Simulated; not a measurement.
Crystals of one space group, with the same sites and like axis ratios (R-3m), relaxed and computed with r²SCAN in a plane-wave PAW code.

```csv
crystal,a (Å),V (Å³/atom),ΔH_f (eV/atom),"spin order, net moment (μB/atom)"
CoNiN2,?,?,?,?
CoRhN2,2.713,9.62,0.39,ferromagnetic; net 0.18
NiRhN2,2.940,10.85,0.62,moments vanished
CoIrN2,2.712,9.67,0.33,ferromagnetic; net 0.17
```

Q: Complete the blanks.

A: 
- CoNiN2, a (Å): 2.709
- CoNiN2, V (Å³/atom): 9.07
- CoNiN2, ΔH_f (eV/atom): 0.43
- CoNiN2, spin order, net moment (μB/atom): ferromagnetic; net 0.21

Spin orders computed, not proven ground states: CoNiN2, R-3m (Co on 3b, Ni on 3a, N on 6c) ferromagnetic; CoRhN2, R-3m (Co on 3b, Rh on 3a, N on 6c) ferromagnetic; CoIrN2, R-3m (Co on 3b, Ir on 3a, N on 6c) ferromagnetic. Typed or built starts, not in the databases checked: CoNiN2, R-3m (Co on 3b, Ni on 3a, N on 6c); CoRhN2, R-3m (Co on 3b, Rh on 3a, N on 6c); NiRhN2, R-3m (Rh on 3b, Ni on 3a, N on 6c); CoIrN2, R-3m (Co on 3b, Ir on 3a, N on 6c). Began spin-polarised and lost the moments: NiRhN2, R-3m (Rh on 3b, Ni on 3a, N on 6c). All cells were relaxed under the symmetry of their starts (and spin orders); stability against distortions was not tested throughout. Scalar-relativistic: spin–orbit coupling is off unless named, which matters more the heavier the elements.

Potentials: the earlier of the program's two PAW sets. The files were generated under PBE; for other functionals the program regenerates the frozen cores, and for LDA and PBEsol the local potential too.

Formation energies count from the lowest solids of the elements computed at the same level, not from gases.
